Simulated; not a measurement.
## AcAs, relaxed from a CuPt-type start to space group Fm-3m (read at 0.02 Å)

Computed with an electronic-structure code (plane waves, PAW, 600 eV cutoff): PBEsol, scalar-relativistic, no spin polarisation, 8×8×8 k-mesh, Gaussian smearing of 0.05 eV. The datasets are the program's generated set soft_2.

```cif
data_structure
_symmetry_space_group_name_H-M 'Fm-3m'
_symmetry_Int_Tables_number 225
_cell_length_a 6.3541
_cell_length_b 6.3541
_cell_length_c 6.3541
_cell_angle_alpha 90.000
_cell_angle_beta 90.000
_cell_angle_gamma 90.000
_cell_volume 256.54
loop_
_atom_site_label
_atom_site_type_symbol
_atom_site_symmetry_multiplicity
_atom_site_Wyckoff_symbol
_atom_site_fract_x
_atom_site_fract_y
_atom_site_fract_z
_atom_site_occupancy
Ac1 Ac 4 b 0.00000 0.00000 0.50000 1
As1 As 4 a 0.00000 0.00000 0.00000 1
```

This is a trial structure made by placing the elements on a prototype's sites, so it needn't be the stable form.

The cell above was scaled in volume, and shape and atoms were relaxed at each volume within its symmetry. Energies are counted from the cell above.

```csv
V (Å³/atom),ΔE (meV/atom),P from the stress (GPa)
30.785,11.35,2.91
31.426,2.75,1.39
32.068,0.00,0.01
32.709,2.51,-1.23
33.350,9.75,-2.35
```

Question: Do the energies and the pressures agree? Compare −ΔE/ΔV between neighbouring points (1 meV/Å³ = 0.1602 GPa) with the mean of their pressures.

Answer: 
| interval (Å³/atom) | −ΔE/ΔV (GPa) | mean P (GPa) |
| --- | --- | --- |
| 30.78 to 31.43 | 2.1 | 2.1 |
| 31.43 to 32.07 | 0.7 | 0.7 |
| 32.07 to 32.71 | -0.6 | -0.6 |
| 32.71 to 33.35 | -1.8 | -1.8 |
They differ by 0.02 GPa at most.

Question: What do the two routes give for V0, B0 and B0′?

Answer: A third-order Birch–Murnaghan fit of the energies: V0 = 32.07 Å³/atom, B0 = 66 GPa, B0′ = 4.4. A polynomial of P in ln V, with B = −dP/d ln V at P = 0: V0 = 32.07 Å³/atom, B0 = 65 GPa, B0′ = 4.1.

B0·V0 = 65.6 GPa × 32.07 Å³ = 13.13 eV/atom sets the scale: near the minimum ΔE ≈ ½ B0 V0 x², with x = V/V0 − 1, and a pressure of 0.7 GPa squeezes the volume by about 1 %. At the ends of the curve: x = −4.0 % predicts 10.6 meV/atom and the run gives 11.4; x = +4.0 % predicts 10.5 meV/atom and the run gives 9.8. Compression costs more and expansion less than the parabola says, since the crystal stiffens as it shrinks; B0′ measures that.

Scalar-relativistic only: spin–orbit splittings of the heavy atoms' levels are missing. The run is a metal.

Wall times with 2 atoms in the input, where recorded: PBEsol fixed-volume relaxation (4 runs), 5.5 to 6.3 s each; PBEsol single point, 11 s. They ran on 4 threads of Arm Neoverse V2. Launch command: `dft run input.yaml --threads 4 --pin off --max-ram 4096MiB --backend cpu --events-out ev --progress --plain --runs-dir out`. Each time covers all that its run computed. The hosts were shared, so the times are rough. The program was a development build.
